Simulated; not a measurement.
The relaxed structure here is a generated cell of ZnCu: the first start was made by placing the elements on the sites of a structure type, and the end was not matched to a known phase here, so it may be hypothetical. Known forms of ZnCu include space group No. 221.

A relaxed structure of ZnCu. Method: PBE (plane waves to 420 eV, PAW, scalar-relativistic).

```cif
data_Cu3Zn3
_chemical_formula_sum 'Zn3 Cu3'
_space_group_name_H-M_alt 'P 1'
_space_group_IT_number 1
_cell_length_a 5.10615
_cell_length_b 5.10615
_cell_length_c 4.16622
_cell_angle_alpha 90.000
_cell_angle_beta 90.000
_cell_angle_gamma 120.000
loop_
_space_group_symop_operation_xyz
  'x, y, z'
loop_
_atom_site_label
_atom_site_type_symbol
_atom_site_fract_x
_atom_site_fract_y
_atom_site_fract_z
_atom_site_occupancy
Zn1 Zn 0.50000 0.00000 0.00000 1
Zn2 Zn 0.50000 0.50000 0.00000 1
Zn3 Zn 0.00000 0.50000 0.00000 1
Cu1 Cu 0.00000 0.00000 0.00000 1
Cu2 Cu 0.33333 0.66667 0.50000 1
Cu3 Cu 0.66667 0.33333 0.50000 1
```

Question: Find the space group and the Wyckoff positions (tolerance 0.01 Å).

Answer: Space group P6/mmm (No. 191); a = 5.1062 Å, b = 5.1062 Å, c = 4.1662 Å, α = 90.00°, β = 90.00°, γ = 120.00°

```json
[
 {"atom": "Zn", "site": "3f", "symmetry": "mmm", "x": "0.0000", "y": "0.5000", "z": "0.0000"},
 {"atom": "Cu", "site": "1a", "symmetry": "6/mmm", "x": "0.0000", "y": "0.0000", "z": "0.0000"},
 {"atom": "Cu", "site": "2d", "symmetry": "-6m2", "x": "0.3333", "y": "0.6667", "z": "0.5000"}
]
```

This is the AFLOW prototype AB_hP6_191_f_ad (B35, as in CoSn).

Question: Give the shortest distances between elements (the closest pairs, up to four, under 3.6 Å).

Answer: Cu–Zn 2.55 Å; Zn–Zn 2.55 Å; Cu–Cu 2.95 Å.

```json
{
 "volume_per_atom": "15.68 Å³",
 "band_gap": "no gap (metallic)"
}
```

No spin polarisation in the result.

The run could not lose the symmetry of its start, so the end can be a saddle point.

All atoms sit on sites fixed by symmetry, so only the cell could relax.
